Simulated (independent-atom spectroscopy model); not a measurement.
Calculated for a thin film: kinematic factor at the mean atomic weight, Rutherford cross section in the laboratory frame with L'Ecuyer screening, area = atoms × cross section. Energy loss, isotope splitting and nuclear resonances are left out, resolution is ideal, and atoms about as light as the ion give no peak. Conditions: 2 MeV ⁴He ions, scattering angle 150°.

**Question.** Which composition gives this spectrum?

```tsv
energy (keV)	relative intensity
1679	22.1
1769	28.0
1854	100.0
```

In this model the signal per atom, relative to the largest, is 0.221 for the peak at 1679, 0.419 for the peak at 1769, 1.00 for the peak at 1854.

A. Rb₂Sb₃Au₂
B. Rb₃Sb₂Au₆
C. Rb₃Sb₂Au₃
D. Rb₃Sb₄Au₂

**Answer.** C. Assignments: 1679 Rb, 1769 Sb, 1854 Au. Intensity over signal per atom gives Rb 22.1/0.221 ≈ 100, Sb 28.0/0.419 ≈ 67, Au 100.0/1.00 ≈ 100, in the ratio 3 : 2 : 3.
